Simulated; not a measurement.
Input:

Input:
```yaml
crystal:
  lattice:
    - [2.8259852296, 1.631583333, 10.3747059435]
    - [-2.8259852296, 1.631583333, 10.3747059435]
    - [0.0, -3.2631666661, 10.3747059435]
  atoms:
    - { symbol: Zr, position: [0.6225026259, 0.963350987, 0.2912575904] }
    - { symbol: Zr, position: [0.3774973741, 0.036649013, 0.7087424096] }
    - { symbol: Zr, position: [0.2912575904, 0.6225026259, 0.963350987] }
    - { symbol: Zr, position: [0.7087424096, 0.3774973741, 0.036649013] }
    - { symbol: Zr, position: [0.963350987, 0.2912575904, 0.6225026259] }
    - { symbol: Zr, position: [0.036649013, 0.7087424096, 0.3774973741] }
    - { symbol: Zr, position: [0.1237257651, 0.4680733743, 0.7842799402] }
    - { symbol: Zr, position: [0.8762742349, 0.5319266257, 0.2157200598] }
    - { symbol: Zr, position: [0.7842799402, 0.1237257651, 0.4680733743] }
    - { symbol: Zr, position: [0.2157200598, 0.8762742349, 0.5319266257] }
    - { symbol: Zr, position: [0.4680733743, 0.7842799402, 0.1237257651] }
    - { symbol: Zr, position: [0.5319266257, 0.2157200598, 0.8762742349] }
    - { symbol: O, position: [0.5, 0.5, 0.5] }
    - { symbol: O, position: [0.2499951279, 0.2499951279, 0.2499951279] }
    - { symbol: O, position: [0.7500048721, 0.7500048721, 0.7500048721] }
kpoints:
  mp_grid: { grid: [9, 9, 9] }
  band_path:
    path:
      - [[0.0, 0.0, 0.0], [0.5, 0.5, 0.5], [0.8168450414, 0.1831549586, 0.5]]  # Γ-T-H_2
      - [[0.5, -0.1831549586, 0.1831549586], [0.5, 0.0, 0.0], [0.0, 0.0, 0.0], [0.3415774793, -0.3415774793, 0.0]]  # H_0-L-Γ-S_0
      - [[0.6584225207, 0.0, 0.3415774793], [0.5, 0.0, 0.5], [0.0, 0.0, 0.0]]  # S_2-F-Γ
    npoints: 9
hamiltonian:
  xc: r2scan
  pseudopotentials: { kind: paw }
scf:
  n_extra_bands: 30
  convergence: { dr2_threshold: 0.0000000001 }
  occupations: { method: gaussian, width: 0.05 }
checkpoint: { write: metal.run }
output:
  forces: true
  stress: true
  eigenvalues: true
  cutoff_correction: 700 eV
  dos:
    e_range: [-15.0, 12.0]
    de: 0.05
    nscf_kmesh: { grid: [13, 13, 13] }
    projected: { site_lists: { cell: [O, Zr] } }
```

Output (shortened):

```
basis.fft_grid_basis auto: the FFT boxes are laid along the combinations [[1, 0, -1], [0, 1, -1], [0, 0, 1]] of the cell's own vectors, 5.652, 5.652 and 10.876 …
Pseudopotential: Zr, paw, valence charge 12
Pseudopotential: O, paw, valence charge 6
Functional definition: r2SCAN
Crystal: 15 atoms, lattice volume = 287.016 Å³
Basis set: ecut = 500 eV, 7327 PW (Γ), FFT grids on a1−a3, a2−a3, a3, exchange–correlation on 180×180×320 points (64 copies of the dense FFT grid, shifted against one another)
Bands: 111, of which v1, the nominal top of the filled ones, is band 81 counted from 1 (80 counted from 0)
Symmetry: 6 space group operations
Space group: R-3 (ITA 148), of the structure as read, at distance tolerance 6.6e-5 Å
k-points: 125 of 729
SCF iter   1: F=—  HF=-52056.236252 eV  |F-HF|=—  |Δ(HF+E_count)|=         —  Δρ=1.29e-2  dr2=7.33e-1  dr2_τ=3.46e-1  ethr=1.77e-3  ⟨swp⟩=4.0  Hψ=50999  notcnv=0  defer=1133
preconditioner: auto → Kerker (q_TF=auto, 2.480 Å⁻¹)
SCF iter   2: F=—  HF=-52056.671207 eV  |F-HF|=—  |Δ(HF+E_count)|=   4.35e-1  Δρ=6.59e-3  dr2=1.47e-1  dr2_τ=8.81e-3  ethr=4.53e-4  ⟨swp⟩=2.0  Hψ=21204  notcnv=0  defer=2671
SCF iter   3: F=—  HF=-52056.664049 eV  |F-HF|=—  |Δ(HF+E_count)|=   7.16e-3  Δρ=2.16e-3  dr2=1.41e-2  dr2_τ=1.12e-3  ethr=9.09e-5  ⟨swp⟩=2.0  Hψ=16033  notcnv=0  defer=2671
SCF iter   4: F=—  HF=-52056.665901 eV  |F-HF|=—  |Δ(HF+E_count)|=   1.85e-3  Δρ=7.44e-4  dr2=1.83e-3  dr2_τ=2.02e-4  ethr=8.68e-6  ⟨swp⟩=2.5  Hψ=19807  notcnv=0  defer=2671
SCF iter   5: F=—  HF=-52056.665981 eV  |F-HF|=—  |Δ(HF+E_count)|=   7.94e-5  Δρ=3.77e-4  dr2=4.06e-4  dr2_τ=5.10e-5  ethr=1.13e-6  ⟨swp⟩=2.0  Hψ=17147  notcnv=0  defer=2671
SCF iter   6: F=—  HF=-52056.665971 eV  |F-HF|=—  |Δ(HF+E_count)|=   9.68e-6  Δρ=8.77e-5  dr2=2.63e-5  dr2_τ=1.74e-6  ethr=2.51e-7  ⟨swp⟩=2.0  Hψ=15601  notcnv=0  defer=2671
SCF iter   7: F=—  HF=-52056.665976 eV  |F-HF|=—  |Δ(HF+E_count)|=   5.51e-6  Δρ=5.41e-5  dr2=6.26e-6  dr2_τ=1.00e-6  ethr=1.62e-8  ⟨swp⟩=2.0  Hψ=15764  notcnv=0  defer=2671
SCF iter   8: F=—  HF=-52056.666131 eV  |F-HF|=—  |Δ(HF+E_count)|=   1.55e-4  Δρ=1.05e-5  dr2=3.33e-7  dr2_τ=1.94e-8  ethr=3.86e-9  ⟨swp⟩=2.0  Hψ=15739  notcnv=0  defer=2671
SCF iter  12: F=-52056.666131 eV  HF=-52056.666131 eV  |F-HF|=7.28e-12  |Δ(HF+E_count)|=  1.46e-11  Δρ=4.86e-8  dr2=7.59e-12  dr2_τ=1.08e-12  ethr=1.00e-12  ⟨swp⟩=9.6  Hψ=54850  notcnv=0
SCF 1 converged in 12 iterations: F = -52056.666131 eV  dr2 = 7.59e-12
NSCF: frozen V_eff on 66 k-points
NSCF: frozen V_eff on 371 k-points
SCF converged after 12 iterations
Free energy (F): -52056.666131 eV
Harris-Foulkes:  -52056.666131 eV  (|F-HF|=7.28e-12)
Internal energy: -52056.660785 eV  (E = F + TS)
E sigma→0 (E₀):  -52056.663458 eV
Entropy (-TS):   -0.005346 eV (-0.356 meV/atom)
Estimated correction to a cutoff of 700 eV: -0.048345 eV
Fermi energy:    14.547561 eV
--- Per-component energies (eV) ---
  E_band       = -1196.630870
  E_kinetic    = 4520.625903
  E_local      = -8592.598994  (includes V_loc(G=0)·N_el)
  E_nonlocal   = 1093.660093
  E_hartree    = 2771.277564
  E_xc         = -2089.370166
  E_vxc        = -2848.911663  (∫ρ·V_xc dr)
  E_paw        = -36130.221939  (= ΣΔE_a)
  E_vpaw       = -1080.147702  (= ΣTr[D̂ρ^β])
  E_aug_tail   = 0.003093  (compensation charges beyond the density's cutoff)
  E_vtau       = 168.183304  (kinetic-family band-sum trace: ∫τ·v_τ [+ j·A + Jᵃ·Aᵃ] dr)
  E_ewald      = -13627.963615
  E_core_change = -2.072723  (= ΣΔE_core)
  E_smearing   = -0.005346  (= −TS)
  E_closure    =  0.000000  (closes the sum)
  Σ components = -52056.666131   (vs F -52056.666131, Δ=0.00e0)
  [band-id]    e_kinetic+e_local+e_nonlocal+2·e_hartree+e_vxc+e_vpaw+e_augmentation_tail+e_vtau = -1196.630839   (vs E_band -1196.630870, Δ=3.06e-5)
--- Forces (eV/Å), atoms counted from 1 ---
  atom   1  Zr    -0.00005542    -0.00066492     0.00082779
  atom   2  Zr     0.00005542     0.00066492    -0.00082779
  atom   3  Zr     0.00060355     0.00028446     0.00082779
  atom   4  Zr    -0.00060355    -0.00028446    -0.00082779
  atom   5  Zr    -0.00054813     0.00038046     0.00082779
  atom   6  Zr     0.00054813    -0.00038046    -0.00082779
  atom   7  Zr     0.00029381     0.00037643     0.00033788
  atom   8  Zr    -0.00029381    -0.00037643    -0.00033788
  atom   9  Zr    -0.00047290     0.00006623     0.00033788
  atom  10  Zr     0.00047290    -0.00006623    -0.00033788
  atom  11  Zr     0.00017909    -0.00044266     0.00033788
  atom  12  Zr    -0.00017909     0.00044266    -0.00033788
  atom  13  O      0.00000000     0.00000000     0.00000000
  atom  14  O      0.00000000     0.00000000    -0.00011483
  atom  15  O      0.00000000     0.00000000     0.00011483
  max |Σ_I F_I| component: 4.61e-18 eV/Å
--- Stress (GPa, compression-positive) ---
       -0.000084       0.000000       0.000000
        0.000000      -0.000084       0.000000
        0.000000       0.000000       0.007944
  P = ⅓ Tr σ = 0.0026 GPa (0.026 kbar)
--- Band table (eV; the first three rows and the last of 125) ---
  k-point 0: bands = ["-36.1820", "-36.0983", "-36.0420", "-36.0344", "-36.0344", "-36.0301", "-36.0301", "-35.9571", "-35.9163", "-35.9163", "-35.9150", "-35.9150", "-14.4514", "-14.0684", "-13.8501", "-13.8501", "-13.8476", "-13.6903", "-13.6903", …
  k-point 1: bands = ["-36.1775", "-36.0956", "-36.0408", "-36.0392", "-36.0380", "-36.0286", "-36.0280", "-35.9550", "-35.9234", "-35.9222", "-35.9118", "-35.9113", "-14.4427", "-14.0790", "-13.9229", "-13.8682", "-13.7821", "-13.7175", "-13.7033", …
  k-point 2: bands = ["-36.1647", "-36.0880", "-36.0538", "-36.0465", "-36.0301", "-36.0275", "-36.0270", "-35.9492", "-35.9350", "-35.9290", "-35.9111", "-35.9101", "-14.4163", "-14.1031", "-13.9930", "-13.8809", "-13.7574", "-13.7468", "-13.7351", …
  k-point 124: bands = ["-36.1741", "-36.1069", "-36.0407", "-36.0392", "-36.0287", "-36.0282", "-36.0262", "-35.9587", "-35.9234", "-35.9222", "-35.9118", "-35.9113", "-14.4161", "-14.1363", "-13.9127", "-13.8561", "-13.7707", "-13.7564", "-13.7134", …
```

Cost: very roughly 23 core-minutes on shared cores.

The first step of the workflow began from a Materials Project structure, measured or hypothetical; the Crystallography Open Database copy checked does not list it. Its standing as an ambient phase is unchecked. Symmetry was held in the r²SCAN relaxation; whether a distortion lowers the energy is not shown. The run is not spin-polarised. Scalar-relativistic: spin–orbit coupling is off unless named, which matters more the heavier the elements.

Potentials: the later of the program's two PAW sets.

The program is a plane-wave DFT code.
